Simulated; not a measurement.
A starting guess for ZrGe:

```yaml
crystal:
  lattice:
    - [-1.81890, 1.81890, 6.15789]
    - [1.81890, -1.81890, 6.15789]
    - [1.81890, 1.81890, -6.15789]
  atoms:
    - { symbol: Zr, position: [0.50000, 0.50000, 0.00000] }
    - { symbol: Zr, position: [0.25000, 0.75000, 0.50000] }
    - { symbol: Ge, position: [0.91600, 0.91600, 0.00000] }
    - { symbol: Ge, position: [0.66600, 0.16600, 0.50000] }
```

Q: What pressure and largest force component does PBE in a plane-wave PAW code find here?

A: 4.7 GPa and 0.13 eV/Å.

Q: Cell and atoms are relaxed under the start's symmetry. What changes?

A: The volume grows by 4.4 % and the energy changes by -63 meV/atom; space group I4_1md. Structure at the end of this first relaxation, on a coarse k-mesh:
```yaml
crystal:
  lattice:
    - [-1.75563, 1.75563, 6.90362]
    - [1.75563, -1.75563, 6.90362]
    - [1.75563, 1.75563, -6.90362]
  atoms:
    - { symbol: Zr, position: [0.50740, 0.50740, 0.00000] }
    - { symbol: Zr, position: [0.25740, 0.75740, 0.50000] }
    - { symbol: Ge, position: [0.90860, 0.90860, 0.00000] }
    - { symbol: Ge, position: [0.65860, 0.15860, 0.50000] }
```

A made-up cell: these elements were put on the sites of a structure type; neither database checked (COD, Materials Project) lists it. Whether it is the stable phase at ambient conditions was not checked. The PBE relaxation kept the symmetry of its start; whether a distortion lowers the energy is not shown. The run is not spin-polarised.

Potentials: the later of the program's two PAW sets.
